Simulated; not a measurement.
In the unnamed program at the PBE+D3(BJ) level (PAW), WS₂ in the monoclinic phase (C2/m; S on 4i, S on 4i, W on 4i) relaxes to a = 12.579 Å, b = 3.211 Å, c = 5.699 Å, β = 113.8°. S on 4i has 3 nearest neighbours from 2.46 Å (trigonal pyramidal); S on 4i has 3 nearest neighbours from 2.39 Å (trigonal pyramidal). Its formation energy from the elements is -0.70 eV/atom, with no fitted shifts.

Electronic character: metallic (no gap). The magnetic state found is non-magnetic (starting moments vanished).

The start of the workflow was typed in or built on a structure type; neither database checked (COD, Materials Project) lists it. It is not the phase usual at ambient conditions (space group No. 194). Symmetry was held in the PBE+D3(BJ) relaxation; its stability against distortions is not shown here. The workflow began spin-polarised and lost its moments. The references are the lowest solids computed at this level, not always the standard phases. Spin–orbit coupling is left out wherever it is not named.

Potentials: the later of the program's two PAW sets.
